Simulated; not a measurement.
Here is the system:

MoPd:
Space group Pm-3m (No. 221); a = b = c = 3.120 Å, α = β = γ = 90.00°

```json
[
 {"atom": "Pd", "site": "1a", "symmetry": "m-3m", "x": "0.0000", "y": "0.0000", "z": "0.0000"},
 {"atom": "Mo", "site": "1b", "symmetry": "m-3m", "x": "0.5000", "y": "0.5000", "z": "0.5000"}
]
```

This is the PBEsol-relaxed structure.

**Question.** All from plane-wave PAW PBEsol, unless another level is named. Estimate the density of states at the Fermi level.

**Answer.** 1.7 states/eV per atom (mean over ±0.08 eV).

**Question.** What about the formation energy from the elements (no fitted shifts)?

**Answer.** 0.46 eV/atom.

The start of the workflow was typed in or built on a structure type; neither database checked (COD, Materials Project) lists it. Its standing as an ambient phase is unchecked. Symmetry was held in the PBEsol relaxation. At this level the phase is mechanically unstable. No spin polarisation was allowed. Its formation energy is positive at this level, so the cell may be metastable or incomplete. The references are the lowest solids computed at this level, not always the standard phases. Scalar-relativistic: spin–orbit coupling is off unless named, which matters more the heavier the elements.

Potentials: the earlier of the program's two PAW sets. The files were generated under PBE; for other functionals the program regenerates the frozen cores, and for LDA and PBEsol the local potential too.
